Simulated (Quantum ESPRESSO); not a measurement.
GaSi$_{2}$Ge$_{4}$P (made-up cell) (calculated)

All values are calculated (Quantum ESPRESSO 7.5). Calculation on a made-up crystal cell, not a measurement: periodic Kohn-Sham density functional theory in plane waves with PseudoDojo standard norm-conserving scalar-relativistic pseudopotentials, each functional with its own files (v0.5 for PBE, v0.4.1 for LDA and PBEsol), no spin polarisation, no spin-orbit coupling, atoms not relaxed, stress positive in tension, energies less a fixed whole-eV offset for each atom's element; levels are Kohn-Sham levels at fractions of this cell's reciprocal vectors, counted from the reference band (half the neutral cell's valence electrons, rounded up) at Gamma; error bars cover cutoff and k-mesh only, not smearing or the files; added strain carries the atoms with the cell, and shear is the tensor component; each bar is the largest change over components, and at least 0.002 eV, 0.002 eV per angstrom or 0.02 GPa; energies are for the whole cell, and the offsets were chosen from early runs and are not element reference energies.

## GaSi$_{2}$Ge$_{4}$P (made-up cell)

```
cell vectors (Å)
   5.5140     0.0857    -0.0317
   0.0857     5.4796     0.0319
  -0.0317     0.0319     5.4837
atoms (fractions of the cell vectors)
Ge -0.01051 -0.02967 -0.02219
Si  0.02088  0.48424  0.52527
Ge  0.48131 -0.00043  0.51804
Ge  0.50991  0.50870 -0.00581
P   0.24355  0.22964  0.25681
Ge  0.26385  0.75562  0.76397
Si  0.74316  0.26879  0.72936
Ga  0.76010  0.75693  0.24796
```

- lattice type: zincblende/diamond
- functional: pbe
- cutoff: 1088 eV
- fermi dirac smearing: 0.1 eV
- scf tolerance: 1e-07 eV
- electrons removed: 0
- k mesh: 6 x 6 x 6, shifted by half a step
- stress xx: —
- stress yy: —

Atoms:
```tsv
atoms element	atom site	atom energy offset (eV)
Ge	1	-2430
Si	2	-115
Ge	3	-2430
Ge	4	-2430
P	5	-189
Ge	6	-2430
Si	7	-115
Ga	8	-2080
```

Questions
1. GaSi$_{2}$Ge$_{4}$P (made-up cell): stress xx?
2. Estimate the stress yy of GaSi$_{2}$Ge$_{4}$P (made-up cell).

Answers
1. -8.499 GPa
2. -7.146 GPa

Further results for GaSi$_{2}$Ge$_{4}$P (made-up cell):

* free energy less offsets: -1.307 eV
* smearing term minus ts: -0.03181 eV
* scf iterations: 10
* pressure: 7.842 GPa
* stress zz: -7.881 GPa
* stress yz: 2.689 GPa
* stress xz: 1.843 GPa
* stress xy: 1.887 GPa
* error bar energy: 0.002 eV
* error bar stress: 0.02 GPa
* error bar force: 0.007347 eV/Å
* error bars from: tighter rerun of a related cell

Forces:
```tsv
site	x (eV/Å)	y (eV/Å)	z (eV/Å)
1	-1.206	2.501	0.9112
2	-0.2488	0.9067	-1.865
3	2.327	0.3226	-1.586
4	0.9278	-1.314	2.07
5	-0.646	1.045	-0.8028
6	-0.9636	-1.329	-1.243
7	0.186	-1.153	0.6956
8	-0.376	-0.9798	1.82
```
